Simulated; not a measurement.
Input:

Ca₃PN (anti-perovskite)

```
Ca3PN
1.0
    4.69929     0.00000     0.00000
    0.00000     4.69929     0.00000
    0.00000     0.00000     4.69929
Ca P N
3 1 1
Direct
  0.50000   0.00000   0.50000
  0.00000   0.50000   0.50000
  0.50000   0.50000   0.00000
  0.00000   0.00000   0.00000
  0.50000   0.50000   0.50000
```

E(V) scan at fixed shape, V₀ the volume above. Symmetry pins the atoms to their sites.

Calculation: r2SCAN (plane waves to 500 eV, PAW, scalar-relativistic). k mesh 7×7×7 (Γ-centred), Fermi-Dirac smearing 0.05 eV. The energy includes the smearing's −TS. Compression counts positive. Ca3PN was relaxed with its symmetry unable to fall. ΔE is measured from the relaxed starting cell.

The scan covers V/V₀ from 0.900 to 1.100 in 9 points.

Problem. What pressure does the cell carry at V/V₀ = 0.900?

Solution. 8.94 GPa.

Problem. What is ΔE at V/V₀ = 0.900?

Solution. 52.9 meV/atom.

Problem. What is ΔE at V/V₀ = 1.100?

Solution. 37.9 meV/atom.

(A scan under strain: stresses follow from slopes of the energy per volume, elastic moduli from its curvatures.)
